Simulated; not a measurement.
Starting cell, Sn (beta-Sn type, space group I4_1/amd):

```
Sn
1.0
   -2.97355     2.97355     1.60610
    2.97355    -2.97355     1.60610
    2.97355     2.97355    -1.60610
Sn
2
Cartesian
  0.00000   2.97355   0.80305
  0.00000   0.00000   0.00000
```

In each cell atom 2 (Sn, nearest neighbour Sn at 3.080 Å; its periodic images, 3.21 Å or more away, move with it) moves by s·(0.707, 0.707, 0.000) (along Cartesian [110]), the rest being held.

The numbers are results of PBE (plane waves to 420 eV, PAW, scalar-relativistic), not measurements. k mesh 13×13×13 (Γ-centred), Fermi-Dirac smearing 0.05 eV. The energy includes the smearing's −TS. With partly filled bands, energies and forces of such displacements shift with the k mesh and the smearing. Sn was relaxed with its symmetry unable to fall. The PAW data are the program's earlier set. The zero of ΔE is the undisplaced structure. The last digit holds for this mesh only.

```csv
s (Å),ΔE (meV/cell)
-0.920,1511.2
-0.736,withheld
-0.552,516.4
-0.368,221.0
-0.184,54.1
0.000,0.0
0.184,54.1
0.368,221.0
0.552,516.4
0.736,withheld
0.920,1511.2
```

Question: Fit an even polynomial form (powers 2, 4, 6) to the given rows and predict ΔE at s = -0.736.

Answer: Least squares on the 9 given rows: ΔE = (1572)·s² + (485.9)·s⁴ + (-276.5)·s⁶, in meV/cell with s in Å; root-mean-square residual 0.20 meV/cell. At -0.736 the fit gives 950.2 meV/cell; the calculation gives 943.8 meV/cell, so the interpolation is off by 6.4 (+0.7 %). The quadratic term alone would give 851.5 meV/cell.

(A displaced cell: forces are minus the slopes of the energy, force constants its curvatures, and phonons follow from these.)
